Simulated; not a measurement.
Relaxed TiPbO3 (cubic perovskite):

```
TiPbO3
1.0
    3.93551     0.00000     0.00000
    0.00000     3.93551     0.00000
    0.00000     0.00000     3.93551
Pb Ti O
1 1 3
Direct
  0.00000   0.00000   0.00000
  0.50000   0.50000   0.50000
  0.00000   0.50000   0.50000
  0.50000   0.50000   0.00000
  0.50000   0.00000   0.50000
```

Level of theory: r2SCAN (plane waves to 500 eV, PAW, scalar-relativistic). k mesh 7×7×7 (Γ-centred), Fermi-Dirac smearing 0.05 eV. Spin-orbit coupling is left out, though Pb is heavy. The PAW data are the program's earlier set. This is a high-temperature form of TiPbO3. TiPbO3 is run without spin polarisation. TiPbO3 was relaxed with its symmetry unable to fall.

One atom of the cell was then moved (with its periodic images), all else fixed, and the forces (eV/Å) came out as:

| atom | Fx | Fy | Fz |
|---|---|---|---|
| Pb1 | -0.188 | 0.000 | 0.000 |
| Ti2 | 0.003 | 0.000 | 0.000 |
| O3 | 0.745 | 0.000 | 0.000 |
| O4 | -0.008 | 0.000 | 0.000 |
| O5 | -0.552 | 0.000 | 0.000 |

Question: Which atom was moved, and by which vector (Å)?

Answer: O5, by (0.15, 0.00, 0.00), 0.15 Å in all.

(A displaced cell: forces are minus the slopes of the energy, force constants its curvatures, and phonons follow from these.)
